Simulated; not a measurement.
ZnGeP₂:
```
ZnGeP2
1.0
   -2.72338     2.72338     5.36529
    2.72338    -2.72338     5.36529
    2.72338     2.72338    -5.36529
Ge Zn P
2 2 4
Cartesian
  0.00000   0.00000   5.36529
  2.72338   0.00000   2.68264
  0.00000   0.00000   0.00000
  0.00000   2.72338   2.68264
  1.38450   1.36169   1.34132
  1.36169   4.06226  -1.34132
  1.33888   1.36169   6.70661
  1.36169  -1.33888   4.02397
```

Relaxed with r²SCAN.

Task: Give the Bader charges and basin volumes of the independent atoms, plane-wave PAW r²SCAN.

Result: 

```tsv
atom	Bader charge (e)	Bader volume (Å³)
Ge1	+0.77	16.6
Zn3	+0.66	14.4
P5	-0.71	24.3
```

Space group I-42d (chalcopyrite). Symmetry was held in the r²SCAN relaxation.

Potentials: the later of the program's two PAW sets.
